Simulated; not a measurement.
The cell whose phonons are given is a generated cell of Te: the first start was made by placing the elements on the sites of a structure type, and the end was not matched to a known phase here, so it may be hypothetical. Known forms of Te include space group No. 152.

Phonons of a relaxed structure of Te by density-functional perturbation theory (low response-accuracy setting, no LO–TO term) at Γ and zone-boundary points with q components 0 or ½ of the primitive reciprocal vectors. Level of theory: PBEsol (plane waves to 420 eV, PAW, scalar-relativistic). Γ-centred k-mesh 16×16×16, Fermi–Dirac smearing 0.05 eV. The values are rounded to 5 cm⁻¹; in metals and narrow-gap cells they move by 10 % and more with mesh and smearing.

```
Te
1.0
    2.24891     1.29841     1.78075
   -2.24891     1.29841     1.78075
    0.00000    -2.59681     1.78075
Te
1
Direct
  0.50000   0.50000   0.50000
```

Space group R-3m (No. 166).

```tsv
q	wavenumbers (cm⁻¹; i marks imaginary)
Γ	0 (×3)
L (½, 0, 0)	45, 50, 95
F (½, ½, 0)	65, 135, 140
T (½, ½, ½)	150, 155 (×2)
```

No instability shows at these points (nothing beyond 15i cm⁻¹, the threshold used here). Other wavevectors were not sampled, so this does not prove stability.

No spin polarisation in the result.
